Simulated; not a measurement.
Input:

Input:
```yaml
crystal:
  lattice:
    - [0.0, 2.291997, 2.291997]
    - [2.291997, 0.0, 2.291997]
    - [2.291997, 2.291997, 0.0]
  atoms:
    - { symbol: C, position: [0.0, 0.0, 0.0] }
    - { symbol: W, position: [0.5, 0.5, 0.5] }
kpoints:
  mp_grid: { grid: [9, 9, 9] }
basis: { xc_grid: 2 }
hamiltonian:
  xc: pbe
  pseudopotentials: { kind: paw }
scf:
  occupations: { method: gaussian, width: 0.05 }
relax:
  f_tol: 0.02
  max_steps: 150
  cell: {}
output: { eigenvalues: true }
```

Output (shortened):

```
Pseudopotential: C, paw, valence charge 4
Pseudopotential: W, paw, valence charge 14
Functional definition: PBE
Crystal: 2 atoms, lattice volume = 24.081 Å³
Basis set: ecut = 420 eV, 459 PW (Γ), exchange–correlation on 48×48×48 points (8 copies of the dense FFT grid, shifted against one another)
Bands: 13, of which v1, the nominal top of the filled ones, is band 9 counted from 1 (8 counted from 0)
Symmetry: 48 space group operations
Space group: Fm-3m (ITA 225), of the structure as read, at distance tolerance 2.9e-5 Å
k-points: 35 of 729
automatic band count: the SCF goes on with 17 bands, as 13 were too few: the levels above may hold too much charge
SCF 1 converged in 6 iterations: F = -10634.746644 eV  dr2 = 4.96e-10
relax step   1: F+E_penalty+E_count = -10634.74664360 eV  Δ(F+E_penalty+E_count) = +0.000e0 eV  max|allowed force component| = 0.0 eV/Å  Δτ_max = 0.0000 Å  P = -36.746 GPa  Ω = 24.081 Å³  (6 SCF iters, dr2 threshold 1.00e-7 eV, accepted)
Crystal: 2 atoms, lattice volume = 20.728 Å³
Basis set: ecut = 420 eV, 411 PW (Γ), exchange–correlation on 48×48×48 points (8 copies of the dense FFT grid, shifted against one another)
Bands: 17, of which v1, the nominal top of the filled ones, is band 9 counted from 1 (8 counted from 0)
SCF 2 converged in 7 iterations: F = -10635.140386 eV  dr2 = 2.58e-9
relax step   2: F+E_penalty+E_count = -10635.14038576 eV  Δ(F+E_penalty+E_count) = -3.937e-1 eV  max|allowed force component| = 0.0 eV/Å  Δτ_max = 0.0000 Å  P = +5.601 GPa  Ω = 20.728 Å³  energy of the carried Pulay correction = +5.614e-3 eV  (7 SCF iters, …
Crystal: 2 atoms, lattice volume = 21.117 Å³
SCF 3 converged in 6 iterations: F = -10635.144729 eV  dr2 = 1.64e-11
relax step   3: F+E_penalty+E_count = -10635.14472917 eV  Δ(F+E_penalty+E_count) = -4.343e-3 eV  max|allowed force component| = 0.0 eV/Å  Δτ_max = 0.0000 Å  P = -1.335 GPa  Ω = 21.117 Å³  energy of the carried Pulay correction = +4.920e-3 eV  (6 SCF iters, …
Crystal: 2 atoms, lattice volume = 21.041 Å³
SCF 4 converged in 6 iterations: F = -10635.145189 eV  dr2 = 1.15e-12
relax step   4: F+E_penalty+E_count = -10635.14518904 eV  Δ(F+E_penalty+E_count) = -4.599e-4 eV  max|allowed force component| = 0.0 eV/Å  Δτ_max = 0.0000 Å  P = -0.033 GPa  Ω = 21.041 Å³  energy of the carried Pulay correction = +5.055e-3 eV  (6 SCF iters, …
Crystal: 2 atoms, lattice volume = 21.041 Å³
SCF 5 converged in 6 iterations: F = -10635.141730 eV  dr2 = 1.57e-13
relax step   5: F+E_penalty+E_count = -10635.14172964 eV  Δ(F+E_penalty+E_count) = +3.459e-3 eV  max|allowed force component| = 0.0 eV/Å  Δτ_max = 0.0000 Å  P = -0.195 GPa  Ω = 21.041 Å³  stress off target by 1.95e-1 GPa  SCF on the basis re-selected at this …
Crystal: 2 atoms, lattice volume = 21.029 Å³
SCF 6 converged in 6 iterations: F = -10635.141760 eV  dr2 = 3.17e-14
relax step   6: F+E_penalty+E_count = -10635.14175986 eV  Δ(F+E_penalty+E_count) = -3.022e-5 eV  max|allowed force component| = 0.0 eV/Å  Δτ_max = 0.0000 Å  P = +0.002 GPa  Ω = 21.029 Å³  energy of the carried Pulay correction = +2.339e-5 eV  (6 SCF iters, …
Crystal: 2 atoms, lattice volume = 21.029 Å³
SCF 7 converged in 7 iterations: F = -10635.141760 eV  dr2 = 1.03e-14
relax step   7: F+E_penalty+E_count = -10635.14175986 eV  Δ(F+E_penalty+E_count) = -1.819e-12 eV  max|allowed force component| = 0.0 eV/Å  Δτ_max = 0.0000 Å  P = +0.001 GPa  Ω = 21.029 Å³  stress off target by 8.09e-4 GPa  SCF on the basis re-selected at this …
SCF converged after 7 iterations
Stability not checked: this state was not tested for a lower state beside it, because too few of the mixer's solves of this state at the end of the SCF gave a …
Free energy (F): -10635.141760 eV
Harris-Foulkes:  -10635.141760 eV  (|F-HF|=0.00e0)
Internal energy: -10635.138340 eV  (E = F + TS)
E sigma→0 (E₀):  -10635.140050 eV
Entropy (-TS):   -0.003420 eV (-1.710 meV/atom)
Fermi energy:    21.714836 eV
--- Per-component energies (eV) ---
  E_band       = -60.666102
  E_kinetic    = 541.586216
  E_local      = -658.499052  (includes V_loc(G=0)·N_el)
  E_nonlocal   = 26.432972
  E_hartree    = 230.430532
  E_xc         = -316.001921
  E_vxc        = -299.740292  (∫ρ·V_xc dr)
  E_paw        = -8661.347042  (= ΣΔE_a)
  E_vpaw       = -131.306948  (= ΣTr[D̂ρ^β])
  E_aug_tail   = -0.000064  (compensation charges beyond the density's cutoff)
  E_ewald      = -1797.739981
  E_smearing   = -0.003420  (= −TS)
  E_closure    = 0.000000  (closes the sum)
  Σ components = -10635.141760   (vs F -10635.141760, Δ=0.00e0)
--- Forces (eV/Å), atoms counted from 1 ---
  atom   1  C      0.00000000     0.00000000     0.00000000
  atom   2  W      0.00000000     0.00000000     0.00000000
  max |Σ_I F_I| component: 0.0 eV/Å
--- Stress (GPa, compression-positive) ---
        0.000809       0.000000       0.000000
        0.000000       0.000809       0.000000
        0.000000       0.000000       0.000809
  P = ⅓ Tr σ = 0.0008 GPa (0.008 kbar)
--- Band table (eV; the first three rows and the last of 35) ---
  k-point 0: bands = ["-53.5129", "-17.5451", "-17.5451", "-17.5451", "5.9995", "19.0854", "19.0854", "19.0854", "20.7514", "20.7514", "20.7514", "20.8815", "20.8815", "28.2896", "31.5171", "44.9794", "44.9794"]
  k-point 1: bands = ["-53.5085", "-17.6174", "-17.5528", "-17.5528", "6.3432", "17.9958", "18.4668", "18.4668", "19.7226", "19.7226", "21.1717", "23.2029", "23.2029", "28.9172", "32.3006", "41.9815", "43.1852"]
  k-point 2: bands = ["-53.4974", "-17.7969", "-17.5722", "-17.5722", "7.3017", "16.1020", "16.9490", "16.9490", "20.5017", "20.5017", "21.7045", "25.8407", "25.8407", "30.0348", "33.8292", "39.1965", "39.7387"]
  k-point 34: bands = ["-53.4636", "-17.9558", "-17.8829", "-17.7438", "9.1513", "15.0419", "15.7501", "16.1139", "21.7907", "22.6085", "24.2011", "25.4753", "27.1414", "33.3014", "33.9224", "34.9048", "37.9763"]
--- Relaxed structure (5 steps of the walk, 5 accepted, 2 SCFs on fresh bases) ---
  F+E_penalty+E_count = -10635.14175986 eV   max|allowed force component| = 0.0 eV/Å   (the final SCF, on the basis selected at the relaxed cell)
  cell:  # Å, volume = 21.0293 Å³
    - [0.0, 2.1907784833507113, 2.1907784833507113]
    - [2.1907784833507113, 0.0, 2.1907784833507113]
    - [2.1907784833507113, 2.1907784833507113, 0.0]
  atoms:
    - { symbol: C, position: [0.0, 0.0, 0.0] }
    - { symbol: W, position: [0.49999999999999994, 0.49999999999999994, 0.49999999999999994] }
```

Cost: very roughly 10 core-seconds on shared cores.

The cell is a constructed one: a structure type filled with these elements; the Crystallography Open Database copy checked does not list it. It is not the phase usual at ambient conditions (space group No. 187). The PBE relaxation kept the symmetry of its start; its stability against distortions is not shown here. The run is not spin-polarised. Its formation energy is positive at this level, so the cell may be metastable or incomplete. Scalar-relativistic: spin–orbit coupling is off unless named, which matters more the heavier the elements.

Potentials: the later of the program's two PAW sets.

The program is a plane-wave DFT code.
